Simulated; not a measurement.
**PbS (Fm-3m) at 2 levels of theory**

One geometry, relaxed with PBE; plane waves with PAW potentials, scalar-relativistic unless the row names spin-orbit coupling. Gaps are the least over mesh and band path; pressure is positive in compression.

```xyz
2
Lattice="0.0000 3.0050 3.0050 3.0050 0.0000 3.0050 3.0050 3.0050 0.0000" Properties=species:S:1:pos:R:3 pbc="T T T"
Pb    3.0050    3.0050    3.0050
S     0.0000    0.0000    0.0000
```

```tsv
level	cutoff (eV)	k mesh	gap (eV)	pressure (GPa)
PBE	420	10×10×10	0.49	0.0
```

Problem. What comes out on the same cell with PBE with spin-orbit coupling?

Solution.
```csv
level,cutoff (eV),k mesh,gap (eV),pressure (GPa)
PBE with spin-orbit coupling,420,10×10×10,0.04,-0.3
```

Spin-orbit coupling matters for the bands of heavy elements and enters only rows that name it.

The cell was reached from a generator's guess, though it ends in a space group that the Crystallography Open Database lists for this formula.

Timing: 3 of the runs behind this (inputs of 2 atoms) needed 4.9 to 16 s of wall time each, on one thread of Intel Xeon Platinum 8488C (Sapphire Rapids). The hosts were shared with other jobs. The program was a development build.
